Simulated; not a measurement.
Input and command of a calculation (plane waves; scalar-relativistic PAW potentials unless the input names others):

```yaml
crystal:
  lattice:
    - [2.6127237449, 1.5084567574, 4.0363341096]
    - [-2.6127237449, 1.5084567574, 4.0363341096]
    - [0.0, -3.0169135148, 4.0363341096]
  atoms:
    - { symbol: Zr, position: [0.6260774146, 0.6260774146, 0.6260774146] }
    - { symbol: Zr, position: [0.3739225854, 0.3739225854, 0.3739225854] }
    - { symbol: V, position: [0.0, 0.5, 0.0] }
    - { symbol: V, position: [0.5, 0.0, 0.0] }
    - { symbol: V, position: [0.0, 0.0, 0.5] }
    - { symbol: Fe, position: [0.0, 0.0, 0.0] }
basis:
  ecutwfc: 420
kpoints:
  mp_grid: { grid: [12, 12, 12] }
hamiltonian:
  xc: PBE-sol
scf:
  occupations: { method: gaussian, width: 0.1 }
  max_iter: 75
output:
  forces: true
  eigenvalues: true
  stress: true
```

```bash
dft run input.yaml --threads 1 --pin off --max-ram 2560MiB --backend cpu --events-out ev --progress --plain --runs-dir out
```

Problem. Will this input run?

Solution. The program refuses it, because of an unknown functional (hamiltonian.xc: "pbe" → "PBE-sol"; the functional meant is spelt pbesol). With the sound run's settings it is accepted.

Abridged log:
```
Error: YAML parse error: error: line 18 column 7: hamiltonian.xc: unknown variant `PBE-sol`, expected one of `lda`, `lda-pw`, `pw92`, `pbe`, `pbesol`, `rpbe`, `revpbe`, `blyp`, `pbe0`, `revpbe0`, `b3lyp`, `b3lyp5`, `hse06`, `wpbeh`, `hiss`, `lc_wpbe`, `cam_b3lyp`, `hf`, `r2scan`, `r2scanh`, `r2scan0`, `r2scan50`
  --> <input>:18:7
   |
16 |   mp_grid: { grid: [12, 12, 12] }
17 | hamiltonian:
18 |   xc: PBE-sol
   |       ^ hamiltonian.xc: unknown variant `PBE-sol`, expected one of `lda`, `lda-pw`, `pw92`, `pbe`, `pbesol`, `rpbe`, `revpbe`, `blyp`, `pbe0`, `revpbe0`, `b3lyp`, `b3lyp5`, `hse06`, `wpbeh`, `hiss`, `lc_wpbe`, `cam_b3lyp`, `hf`, `r2scan`, `r2scanh`, `r2scan0`, `r2scan50`
19 | scf:
20 |   occupations: { method: gaussian, width: 0.1 }
   |
```